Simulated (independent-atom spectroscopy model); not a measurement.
# X-ray reflectivity of IrO₂ / C / In₂O₃ / Al₂O₃

Model calculation of the specular X-ray reflectivity by Parratt recursion with Névot-Croce roughness and Henke factors; no beam divergence or background; θ is the grazing angle of incidence, not 2θ. Photon energy 10000 eV; layers from the top.

```tsv
layer	density (g/cm³)	thickness (nm)	roughness of its top (nm)
IrO₂	10.51	3.5	0.78
C	2.09	51.3	0.43
In₂O₃	6.91	2.93	0.9
Al₂O₃	3.95	substrate	0.53
```

(θ (°), log₁₀ R): (0.060, -0.01), (0.070, -0.01), (0.080, -0.01), (0.090, -0.02), (0.100, -0.02), (0.110, -0.02), (0.120, -0.02), (0.130, -0.03), (0.140, -0.03), (0.150, -0.04), (0.160, -0.04), (0.170, -0.05), (0.180, -0.07), (0.190, -0.06), (0.200, -0.14), (0.210, -0.06), (0.220, -0.06), (0.230, -0.16), (0.240, -1.44), (0.250, -0.36), (0.260, -0.28), (0.270, -0.36), (0.280, -0.67), (0.290, -1.08), (0.300, -0.64), (0.310, -0.48), (0.320, -0.52), (0.330, -0.74), (0.340, -1.16), (0.350, -1.04), (0.360, -0.74), (0.370, -0.67), (0.380, -0.76), (0.390, -1.06), (0.400, -1.41), (0.410, -1.17), (0.420, -0.92), (0.430, -0.87), (0.440, -0.99), (0.450, -1.30), (0.460, -1.62), (0.470, -1.38), (0.480, -1.14), (0.490, -1.08), (0.500, -1.20), (0.510, -1.50), (0.520, -1.84), (0.530, -1.64), (0.540, -1.38), (0.550, -1.30)

The reflectivity stays below one half from 0.27° on. Away from its ends the grid shows 7 minima deeper than 0.02 in log₁₀ R, and log₁₀ R is -1.3 at 0.55°.
